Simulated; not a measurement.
Phonons of a relaxed structure of Nb by density-functional perturbation theory (low response-accuracy setting, no LO–TO term) at Γ and zone-boundary points with q components 0 or ½ of the primitive reciprocal vectors. These are r2SCAN (plane waves to 500 eV, PAW, scalar-relativistic) values and carry that method's errors. Γ-centred k-mesh 20×20×20, Fermi–Dirac smearing 0.05 eV. The values are rounded to 5 cm⁻¹; in metals and narrow-gap cells they move by 10 % and more with mesh and smearing.

```yaml
crystal:
  lattice:
    - [-1.65145, 1.65145, 1.65145]
    - [1.65145, -1.65145, 1.65145]
    - [1.65145, 1.65145, -1.65145]
  atoms:
    - { symbol: Nb, position: [0.00000, 0.00000, 0.00000] }
```

Space group Im-3m (No. 229), bcc (W type).

Problem. Is this structure dynamically stable at those wavevectors?

Solution. No instability shows at these points (nothing beyond 15i cm⁻¹, the threshold used here). Other wavevectors were not sampled, so this does not prove stability.

Problem. Give the phonon wavenumbers.

Solution. 
```tsv
q	wavenumbers (cm⁻¹; i marks imaginary)
Γ	0 (×3)
N (½, 0, 0)	135, 170, 170 (two distinct modes, equal only after rounding)
H (½, ½, ½)	215 (×3)
```

No spin polarisation in the result.
